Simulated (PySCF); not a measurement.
A molecule has these computed properties:

| Property | Value |
|---|---|
| dipole moment (M06-2X/def2-TZVP, PySCF; gas phase, geometry ωB97X-D3(BJ)/def2-SVP) | 0.76 D |
| highest occupied level (PBE/def2-TZVP, PySCF; gas phase, geometry ωB97X-D3(BJ)/def2-SVP) | -7.84 eV |
| dipole moment (PBE/def2-TZVP, PySCF; gas phase, geometry ωB97X-D3(BJ)/def2-SVP) | 0.69 D |
| mean static polarisability (PBE/def2-TZVP, PySCF; gas phase, geometry ωB97X-D3(BJ)/def2-SVP) | 65.0 bohr³ |
| orbital gap (M06-2X/def2-TZVP, PySCF; gas phase, geometry ωB97X-D3(BJ)/def2-SVP) | 10.64 eV |
| mean static polarisability (M06-2X/def2-TZVP, PySCF; gas phase, geometry ωB97X-D3(BJ)/def2-SVP) | 62.2 bohr³ |
| highest occupied level (M06-2X/def2-TZVP, PySCF; gas phase, geometry ωB97X-D3(BJ)/def2-SVP) | -10.45 eV |
| orbital gap (PBE/def2-TZVP, PySCF; gas phase, geometry ωB97X-D3(BJ)/def2-SVP) | 6.11 eV |

### Question
Which substance is it?
(A) H7GeNSi2 (SMILES [NH]1[SiH2][SiH2][GeH2]1)
(B) BrClS2W (SMILES [S]=[W](=[S])([Cl])[Br])
(C) C2H5ClO2Si (SMILES C=C(Cl)[SiH](O)O)
(D) BrCl2FSi (SMILES F[Si](Cl)(Cl)Br)

### Answer
D, BrCl2FSi (SMILES F[Si](Cl)(Cl)Br). The others differ: BrClS2W (SMILES [S]=[W](=[S])([Cl])[Br]) has orbital gap 2.30 eV (PBE/def2-TZVP, PySCF; gas phase, geometry PBE0-D3(BJ)/def2-SVP) and mean static polarisability 115 bohr³ (PBE/def2-TZVP, PySCF; gas phase, geometry PBE0-D3(BJ)/def2-SVP); H7GeNSi2 (SMILES [NH]1[SiH2][SiH2][GeH2]1) has mean static polarisability 96.3 bohr³ (PBE/def2-TZVP, PySCF) and orbital gap 4.50 eV (PBE/def2-TZVP, PySCF); C2H5ClO2Si (SMILES C=C(Cl)[SiH](O)O) has orbital gap 4.70 eV (PBE/def2-TZVP, PySCF; gas phase, geometry PBE0-D3(BJ)/def2-SVP) and highest occupied level -6.43 eV (PBE/def2-TZVP, PySCF; gas phase, geometry PBE0-D3(BJ)/def2-SVP).
